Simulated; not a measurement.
RbHO in space group P2_1/m (No. 11; Rb on 2e, H on 2e, O on 2e), PBE in a plane-wave PAW code, all energies at zero smearing, with the estimated change up to a 700 eV cutoff added, with one set of potentials and settings (totals compare only within such a set). Cell of 6 atoms (2 Rb, 2 H, 2 O): -7704.061 eV.

```
element                            reference phase  E (eV/atom)
-------  -----------------------------------------  -----------
Rb                       Cmcm, 2 atoms in the cell   -3267.3525
H                        Cmce, 4 atoms in the cell     -15.8838
O        C2/m, 4 atoms in the cell, spin-polarised    -565.0000
```

Formation energy per atom, worked out: (-7704.061 − 2×(-3267.3525) − 2×(-15.8838) − 2×(-565.0000))/6 = -1.265 eV/atom (-122 kJ per mol of atoms), at 0 K, without zero-point energy or fitted corrections.

The first step of the workflow began from a Materials Project structure, measured or hypothetical; the Crystallography Open Database copy checked does not list it. Its standing as an ambient phase is unchecked. The PBE relaxation kept the symmetry of its start; whether a distortion lowers the energy is not shown. The references are the lowest solids computed at this level, not always the standard phases (solids in place of the gases).

Potentials: the later of the program's two PAW sets.
